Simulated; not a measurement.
PbS:
```
PbS
1.0
    2.08715     1.20502     3.40720
   -2.08715     1.20502     3.40720
    0.00000    -2.41003     3.40720
Pb S
1 1
Direct
  0.50000   0.50000   0.50000
  0.00000   0.00000   0.00000
```

x, y and z are the axes in which the lattice vectors are written.

Q: Give the high-frequency dielectric tensor and the Born effective charge tensors of the independent atoms from DFPT, DFT-PBEsol with PAW potentials.

A: 
ε∞:
```
19.9  0.00  0.00
0.00  19.9  0.00
0.00  0.00  19.9
```
Z* of atom 1 (Pb), rows: field, columns: displacement, in e:
```
4.42  0.00  0.00
0.00  4.42  0.00
0.00  0.00  4.42
```
Z* of atom 2 (S), rows: field, columns: displacement, in e:
```
-4.42   0.00   0.00
 0.00  -4.42   0.00
 0.00   0.00  -4.42
```

Space group Fm-3m (rock salt). The cell was relaxed with PBEsol under the symmetry of its start. Scalar-relativistic: spin–orbit coupling is off unless named, which matters more the heavier the elements.

Potentials: the earlier of the program's two PAW sets. The files were generated under PBE; for other functionals the program regenerates the frozen cores, and for LDA and PBEsol the local potential too.
